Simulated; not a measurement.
Te$_{2}$Pd:
```xyz
3
Lattice="4.1036 0.0000 0.0000 -2.0518 3.5539 0.0000 0.0000 0.0000 5.2017" Properties=species:S:1:pos:R:3 pbc="T T T"
Te     0.0000     2.3692     1.3666
Te     2.0518     1.1846     3.8351
Pd     0.0000     0.0000     0.0000
```

Relaxed with PBE. Special points in fractions of this cell's reciprocal vectors: Γ (0.000, 0.000, 0.000); M (0.500, 0.000, 0.000); K (0.333, 0.333, 0.000); A (0.000, 0.000, 0.500); L (0.500, 0.000, 0.500); H (0.333, 0.333, 0.500).

Q: List the band energies nearest the Fermi level at these points for DFT-PBE with PAW potentials.

A: In eV from the Fermi level; about four levels below and three above (degenerate sets whole), none deeper than 8.9 eV; points with the same levels are listed once.

| k | below | above |
|---|---|---|
| Γ | -3.23 -3.23 -2.24 -0.10 -0.10 | 0.64 0.64 1.76 |
| M | -2.97 -2.96 -2.77 -2.32 | 0.05 2.21 3.95 |
| K | -1.57 -1.57 -1.41 -0.42 -0.42 | 3.72 6.75 7.56 7.56 |
| A | -1.86 -0.96 -0.89 -0.89 | 1.77 1.77 4.67 |
| L | -2.99 -2.73 -1.80 -0.33 | 0.16 1.21 4.83 |
| H | -3.51 -3.51 -3.03 -2.46 -2.46 | 2.34 2.34 7.00 |

Space group P-3m1. The workflow started from a Materials Project entry (that database holds measured and hypothetical structures alike); the Crystallography Open Database files this formula in space group No. 164, but the cells were not matched. Whether it is the stable phase at ambient conditions was not checked. The cell was relaxed with PBE under the symmetry of its start; its stability against distortions is not shown here. The run is not spin-polarised. Scalar-relativistic: spin–orbit coupling is off unless named, which matters more the heavier the elements.

Potentials: the later of the program's two PAW sets.
